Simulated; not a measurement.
GaN:
```xyz
2
Lattice="0.0000 2.2491 2.2491 2.2491 0.0000 2.2491 2.2491 2.2491 0.0000" Properties=species:S:1:pos:R:3 pbc="T T T"
Ga     0.0000     0.0000     0.0000
N      1.1245     1.1245     1.1245
```

Relaxed with r²SCAN.

**Question.** Give charges and volumes of the independent atoms from Bader basins, r²SCAN (plane waves, PAW).

**Answer.** 

| atom | Bader charge (e) | Bader volume (Å³) |
|---|---|---|
| Ga1 | +1.65 | 9.2 |
| N2 | -1.65 | 13.5 |

Space group F-43m (zinc blende). Symmetry was held in the r²SCAN relaxation; phonons on a q-mesh show no instability.

Potentials: the earlier of the program's two PAW sets. The files were generated under PBE; for other functionals the program regenerates the frozen cores, and for LDA and PBEsol the local potential too.
